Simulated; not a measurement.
Input:

Starting cell, KNbO3 (tetragonal-perovskite type, space group P4mm):

```xyz
5
Lattice="3.9753 0.0000 0.0000 0.0000 3.9753 0.0000 0.0000 0.0000 4.1075" Properties=species:S:1:pos:R:3 pbc="T T T"
Nb     1.9877     1.9877     1.8581
K      0.0000     0.0000     3.8416
O      1.9877     1.9877     3.7033
O      1.9877     0.0000     1.6775
O      0.0000     1.9877     1.6775
```

In each cell atom 5 (O, nearest neighbour Nb at 1.996 Å; its periodic images, 4.0 Å or more away, move with it) moves by s·(0.707, 0.707, 0.000) (along Cartesian [110]), the rest being held.

All values below come from r2SCAN (plane waves to 500 eV, PAW, scalar-relativistic). k mesh 7×7×7 (Γ-centred), Fermi-Dirac smearing 0.05 eV. The energy includes the smearing's −TS. KNbO3 is run without spin polarisation. KNbO3 was relaxed with its symmetry unable to fall. This is a high-temperature form of KNbO3. The zero of ΔE is the undisplaced structure.

The scan covers s from -0.200 to 0.200 Å in 11 points.

Problem. Is the energy the same for equal positive and negative displacements?

Solution. Even: the same for both signs. With its periodic images moving along, the atom's site symmetry in this cell is mm2.

Problem. What force acts on the atom along the line at s = -0.200 Å?

Solution. 1.55 eV/Å.

Problem. What is the force constant k = d²E/ds² of this move at s = 0?

Solution. 6.64 eV/Å².

(A displaced cell: forces are minus the slopes of the energy, force constants its curvatures, and phonons follow from these.)
